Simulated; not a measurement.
Si: computed property card

Si:
```xyz
4
Lattice="3.8252 0.0000 0.0000 -1.9126 3.3127 0.0000 0.0000 0.0000 6.3235" Properties=species:S:1:pos:R:3 pbc="T T T"
Si     0.0000     2.2085     0.3983
Si     1.9126     1.1042     5.9253
Si     1.9126     1.1042     3.5600
Si     0.0000     2.2085     2.7635
```

Space group P6_3/mmc (No. 194); conventional cell a = b = 3.825 Å, c = 6.324 Å, α = β = 90.00°, γ = 120.00°.

Method: PBEsol in a plane-wave PAW code. The cell and atoms are relaxed at this level. Other levels are named where they apply.

Cell and energy:

```json
{
 "volume_per_atom": "20.03 Å³",
 "density": "2.33 g/cm³"
}
```

Electronic structure:

```json
{
 "band_gap": "0.30 eV (indirect)",
 "valence_band_maximum": "at Γ",
 "conduction_band_minimum": "at M (3 equivalent valleys)",
 "smallest_direct_gap_on_the_standard_path": "0.97 eV",
 "electron_effective_mass": "0.11, 1.1, 1.1 mₑ (principal values)",
 "Hole effective mass, band 1 of 2 at the edge": "0.57 along x, 0.56 along z (mₑ)",
 "Hole effective mass, band 2 of 2 at the edge": "0.13 along x, 0.56 along z (mₑ)",
 "HSE06 gap on the PBEsol cell": "0.96 eV"
}
```

Mechanics:

```json
{
 "Bulk modulus (Birch–Murnaghan fit)": "93.7 GPa",
 "Pressure derivative B′": "4.2",
 "Elastic constants (relaxed ions, GPa)": "C11 = 186, C12 = 54.2, C13 = 38.9, C33 = 211, C44 = 47.1",
 "mechanical_stability": "stable (all eigenvalues of C positive)",
 "hill_bulk_and_shear_moduli": "94.0 and 60.5 GPa",
 "Young's modulus": "149 GPa",
 "Poisson's ratio": "0.24",
 "debye_temperature_from_the_elastic_constants": "619 K"
}
```

Dielectric response:

```json
{
 "Electronic dielectric constant ε∞ (DFPT)": "13.0 (xx = yy), 14.1 (zz)"
}
```

The first step of the workflow began from a Materials Project structure, measured or hypothetical; the Crystallography Open Database copy checked does not list it. It is not the phase usual at ambient conditions (space group No. 227). The PBEsol relaxation kept the symmetry of its start; whether a distortion lowers the energy is not shown.

Potentials: the earlier of the program's two PAW sets. The files were generated under PBE; for other functionals the program regenerates the frozen cores, and for LDA and PBEsol the local potential too.
